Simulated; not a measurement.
Input and command of a calculation (plane waves; scalar-relativistic PAW potentials unless the input names others):

```yaml
crystal:
  lattice:
    - [0.0, 2.9321329713, 2.9321329713]
    - [2.9321329713, 0.0, 2.9321329713]
    - [2.9321329713, 2.9321329713, 0.0]
  atoms:
    - { symbol: Si, position: [0.5, 0.5, 0.5] }
    - { symbol: Si, position: [0.25, 0.25, 0.25] }
    - { symbol: Si, position: [0.75, 0.75, 0.75] }
    - { symbol: B, position: [0.0, 0.0, 0.0] }
basis:
  ecutwfc: 420
kpoints:
  mp_grid: { grid: [14, 13, 15] }
hamiltonian:
  xc: pbe
scf:
  occupations: { method: gaussian, width: 0.1 }
  max_iter: 60
output:
  forces: true
  eigenvalues: true
  stress: true
```

```bash
dft run input.yaml --threads 1 --pin off --max-ram 2560MiB --backend cpu --events-out ev --progress --plain --runs-dir out
```

Abridged log:
```
Warning: crystal.symmetry: narrowed to the stabiliser of the k-point mesh — unitary ops 48 → 2; excluded 46 operations that carry a point of the 14×13×15 mesh (shift [0, 0, 0]) off the mesh (the run samples exactly the mesh kpoints.mp_grid names, as under crystal.symmetry.detect: false, and its converged state has the mesh's symmetry, not the crystal's; ε∞, the Born charges and the force constants of a linear response (`dielectric:` by the response, `phonons.method: dfpt`) are averaged over those of the crystal's operations that the state keeps within a tolerance, where `mesh_tensors`, `unaver ...
Pseudopotentials: kind: paw
Pseudopotential: Si, paw, valence charge 4, recommended cutoff 420 eV (normal)
Pseudopotential: B, paw, valence charge 3, recommended cutoff 420 eV (normal)
Functional definition: PBE
Crystal: 4 atoms, lattice volume = 50.417 Å³
Basis set: ecut = 420 eV, 965 PW (Γ), exchange–correlation on 60×60×60 points (8 copies of the dense FFT grid, shifted against one another)
Bands: 12, of which v1, the nominal top of the filled ones, is band 8 counted from 1 (7 counted from 0)
Symmetry: 2 space group operations
k-points: 1366 of 2730
Initial density: superposition of atomic densities (neutral atoms: chi_scale 0, normalization atom), corrected by the library's trained network
Initial wavefunctions: pseudopotential atomic-orbital guess
Functional: x = pbe(κ = 0.804, μ = 0.21951497), c = pbe(β = 0.06672455)
SCF iter   1: F=—  HF=-2059.461710 eV  |F-HF|=—  |Δ(HF+E_count)|=         —  Δρ=2.74e-3  dr2=5.76e-3  ethr=1.77e-3  ⟨swp⟩=5.6  Hψ=237234  notcnv=0  defer=28
automatic band count: the SCF goes on with 16 bands, as 12 were too few: the levels above may hold too much charge
SCF iter   2: F=—  HF=-2059.460621 eV  |F-HF|=—  |Δ(HF+E_count)|=   1.09e-3  Δρ=1.28e-3  dr2=1.11e-3  ethr=3.84e-5  ⟨swp⟩=1.0  Hψ=32816  notcnv=0  defer=36
SCF iter   3: F=—  HF=-2059.460416 eV  |F-HF|=—  |Δ(HF+E_count)|=   2.05e-4  Δρ=2.37e-4  dr2=2.81e-5  ethr=7.39e-6  ⟨swp⟩=2.7  Hψ=27458  notcnv=0  defer=36
SCF iter   4: F=—  HF=-2059.460412 eV  |F-HF|=—  |Δ(HF+E_count)|=   4.25e-6  Δρ=6.30e-5  dr2=4.16e-6  ethr=1.87e-7  ⟨swp⟩=2.5  Hψ=27063  notcnv=0  defer=36
SCF iter   5: F=—  HF=-2059.460411 eV  |F-HF|=—  |Δ(HF+E_count)|=   1.07e-6  Δρ=1.86e-5  dr2=2.82e-7  ethr=2.77e-8  ⟨swp⟩=2.1  Hψ=24509  notcnv=0  defer=36
SCF iter   6: F=-2059.460411 eV  HF=-2059.460411 eV  |F-HF|=4.74e-10  |Δ(HF+E_count)|=   6.56e-8  Δρ=1.55e-6  dr2=1.11e-9  ethr=6.67e-10  ⟨swp⟩=7.3  Hψ=90963  notcnv=0
SCF 1 converged in 6 iterations: F = -2059.460411 eV  dr2 = 1.11e-9
SCF converged after 6 iterations
Free energy (F): -2059.460411 eV
Harris-Foulkes:  -2059.460411 eV  (|F-HF|=4.74e-10)
Internal energy: -2059.451274 eV  (E = F + TS)
E sigma→0 (E₀):  -2059.455842 eV
Entropy (-TS):   -0.009137 eV (-2.284 meV/atom)
Fermi energy:    10.618506 eV
--- Forces (eV/Å), atoms counted from 1 ---
  atom   1  Si     0.00000000     0.00000000     0.00000000
  atom   2  Si     0.00007863     0.00415585    -0.00164797
  atom   3  Si    -0.00007863    -0.00415585     0.00164797
  atom   4  B      0.00000000     0.00000000     0.00000000
--- Stress (GPa, compression-positive) ---
        0.677717       0.155305       0.287307
        0.155305      -0.234228      -0.446086
        0.287307      -0.446086      -0.546866
  P = ⅓ Tr σ = -0.0345 GPa (-0.345 kbar)
```

One setting here is unusual or wrong in general: a mesh that breaks the symmetry (kpoints.mp_grid.grid: [14, 14, 14] → [14, 13, 15]). For this cell it did little harm to the result: the run converged in 6 SCF iterations with an energy at zero smearing 0.31 meV/atom below the reference's, pressure -0.03 GPa, largest force 0.004 eV/Å, no gap on the mesh. The program drops the symmetry operations that the mesh breaks, which leaves more k-points to solve, 1366 here. The stress tensor, though, breaks the crystal's symmetry by up to 0.71 GPa, which comes from the mesh. A reference run on usual settings, whose relaxation ended at this geometry, converged, and the end of its own relaxation has pressure 0.00 GPa, largest force 0.000 eV/Å, no gap on the mesh.

Time: 28 s on 1 thread of Intel(R) Xeon(R) 6975P-C (Granite Rapids) (shared host), peak memory 1.1 GiB.